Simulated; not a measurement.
## AlNi2 and its competing phases

All numbers below come from an electronic-structure code, DFT PBE, scalar-relativistic, plane waves, PAW. All cells share a 420 eV cutoff and Γ-centred k meshes spaced at most about 0.3 Å⁻¹ (about 0.25 or finer for metals, 2π included). Spin is collinear in cells that carry moments; the others ran without spin or lost their moments.

Formation energies are uncorrected and refer to the elements' standard structures at the same level.

All energies are static (0 K, no zero-point motion). Another magnetic order may lie lower.

The competitors are the elements and 7 reference phases of this chemical system (from databases or known types: Al3Ni, Al3Ni2, Al3Ni5, Al4Ni3, AlNi, AlNi2, AlNi3), relaxed at the same level; other known phases may be missing.

The candidate was reached from: Al and Ni ordered on hcp sites.

Space group P-62m (No. 189). a = 4.507 Å, b = 4.507 Å, c = 4.002 Å, α = 90.00°, β = 90.00°, γ = 120.00°
```json
{"atom": "Al", "site": "2c", "symmetry": "-6..", "x": "0.6667", "y": "0.3333", "z": "0.0000"}
{"atom": "Ni", "site": "1a", "symmetry": "-62m", "x": "0.0000", "y": "0.0000", "z": "0.0000"}
{"atom": "Ni", "site": "3g", "symmetry": "m2m", "x": "0.0000", "y": "0.3301", "z": "0.5000"}
```

Task: Where does it stand against these competitors?

Result: Not stable. Its formation energy is -0.401 eV/atom. The lowest competing mixture at this composition is this:

```
 phase      space group             source  share of atoms  ΔE_f (eV/atom)
 AlNi3  Pm-3m (No. 221)  Materials Project          0.3333          -0.431
Al3Ni5    Cmmm (No. 65)  Materials Project          0.6667          -0.562
```

The mixture lies at -0.518 eV/atom, and the candidate lies 117 meV/atom above it. The candidate matches no cell in the subsets of the Crystallography Open Database and the Materials Project at hand. It is metastable at best. Whether it is a true minimum wasn't tested by phonons.
